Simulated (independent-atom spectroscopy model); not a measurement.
# X-ray reflectivity of Ag / Si

Model calculation of the specular X-ray reflectivity by Parratt recursion with Névot-Croce roughness and Henke factors; no beam divergence or background; θ is the grazing angle of incidence, not 2θ. Photon energy 8047.8 eV; layers from the top.

```
layer  density (g/cm³)  thickness (nm)  roughness of its top (nm)
   Ag            10.39            39.7                       0.83
   Si             2.33       substrate                       0.94
```

(θ (°), log₁₀ R): (0.070, -0.01), (0.090, -0.02), (0.110, -0.02), (0.130, -0.03), (0.150, -0.03), (0.170, -0.04), (0.190, -0.04), (0.210, -0.05), (0.230, -0.05), (0.250, -0.06), (0.270, -0.07), (0.290, -0.07), (0.310, -0.08), (0.330, -0.10), (0.350, -0.11), (0.370, -0.13), (0.390, -0.16), (0.410, -0.21), (0.430, -0.32), (0.450, -0.53), (0.470, -0.71), (0.490, -1.00), (0.510, -1.00), (0.530, -1.16), (0.550, -1.51), (0.570, -1.39), (0.590, -1.39), (0.610, -1.73), (0.630, -1.96), (0.650, -1.72), (0.670, -1.72), (0.690, -2.05), (0.710, -2.40), (0.730, -2.12), (0.750, -2.00), (0.770, -2.20), (0.790, -2.67), (0.810, -2.65), (0.830, -2.36), (0.850, -2.35)

The reflectivity stays below one half from 0.43° on. Away from its ends the grid shows 4 minima deeper than 0.02 in log₁₀ R, and log₁₀ R is -2.3 at 0.85°.
